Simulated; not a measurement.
Consider the following.

AgW:
```
CELL_PARAMETERS angstrom
      0.00000     2.63332     2.63332
      2.63332     0.00000     2.63332
      2.63332     2.63332     0.00000
ATOMIC_POSITIONS crystal
  Ag 0.00000 0.00000 0.00000
  W  0.50000 0.50000 0.50000
```

This is the PBEsol-relaxed structure.

### Question
All from the unnamed program at the PBEsol level (PAW), unless another level is named. Estimate the formation energy from the elements (no fitted shifts).

### Answer
2.04 eV/atom.

### Question
And the density of states at the Fermi level?

### Answer
1.1 states/eV per atom (mean over ±0.08 eV).

### Question
And the gap with spin–orbit coupling?

### Answer
none (metallic).

Space group Fm-3m (rock salt). The start of the workflow was typed in or built on a structure type; neither database checked (COD, Materials Project) lists it. Whether it is the stable phase at ambient conditions was not checked. The cell was relaxed with PBEsol under the symmetry of its start. At this level the phase is mechanically unstable. No spin polarisation was allowed. Its formation energy is positive at this level, so the cell may be metastable or incomplete. The references are the lowest solids computed at this level, not always the standard phases. Spin–orbit coupling is left out wherever it is not named.

Potentials: the earlier of the program's two PAW sets. The files were generated under PBE; for other functionals the program regenerates the frozen cores, and for LDA and PBEsol the local potential too.
